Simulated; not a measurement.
YPO$_{4}$:
```
CELL_PARAMETERS angstrom
     -3.45197     3.45197     3.01258
      3.45197    -3.45197     3.01258
      3.45197     3.45197    -3.01258
ATOMIC_POSITIONS crystal
  Y  0.00000 0.00000 0.00000
  Y  0.75000 0.25000 0.50000
  P  0.25000 0.75000 0.50000
  P  0.50000 0.50000 0.00000
  O  0.16605 0.34069 0.82535
  O  0.09069 0.76534 0.67465
  O  0.51534 0.34069 0.17465
  O  0.09069 0.41605 0.32535
  O  0.58395 0.90931 0.67465
  O  0.65931 0.83395 0.17465
  O  0.23466 0.90931 0.32535
  O  0.65931 0.48466 0.82535
```

Relaxed with r²SCAN.

Problem. Give charges and volumes of the independent atoms from Bader basins, the unnamed program at the r²SCAN level (PAW).

Solution. 

```
atom  Bader charge (e)  Bader volume (Å³)
----  ----------------  -----------------
Y1               +2.35               11.8
P3               +3.88                2.7
O5               -1.56               14.3
```

Space group I4_1/amd. The first step of the workflow began from a Materials Project structure, measured or hypothetical; the Crystallography Open Database files this formula in space group No. 141, but the cells were not matched. Its standing as an ambient phase is unchecked. The cell was relaxed with r²SCAN under the symmetry of its start; its stability against distortions is not shown here. The run is not spin-polarised.

Potentials: the later of the program's two PAW sets.
